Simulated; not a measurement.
The relaxed structure here is a generated cell of Ni: the first start was made by placing the elements on the sites of a structure type, and the end was not matched to a known phase here, so it may be hypothetical. Known forms of Ni include space group No. 225.

A relaxed structure of Ni. Space group I4₁/amd (No. 141), AFLOW prototype A_tI4_141_a (A5, as in Sn). Computed with r2SCAN (plane waves to 500 eV, PAW, scalar-relativistic).

```xyz
2
Lattice="-2.1989 2.1989 1.1963 2.1989 -2.1989 1.1963 2.1989 2.1989 -1.1963" Properties=species:S:1:pos:R:3 pbc="T T T"
Ni     0.0000     2.1989     0.5982
Ni     0.0000     0.0000     0.0000
```

Volume per atom: 11.57 Å³
Band gap: zero (metallic)
Density of states at the Fermi level: about 1.3 states/eV/atom (0.05 eV Fermi–Dirac broadening, 22×22×22 k-mesh)
Magnetic moment: net 0.74 μB/atom, ferromagnetic
Shortest distances: Ni–Ni 2.28 Å
k-mesh: 22×22×22

Spin state reached: ferromagnetic (net 0.74 μB/atom), from parallel starting moments; other spin orders were not run from this start. r2SCAN tends to overstate moments in metals.

The run could not lose the symmetry of its start, so the end can be a saddle point.

All atoms sit on sites fixed by symmetry, so only the cell could relax.
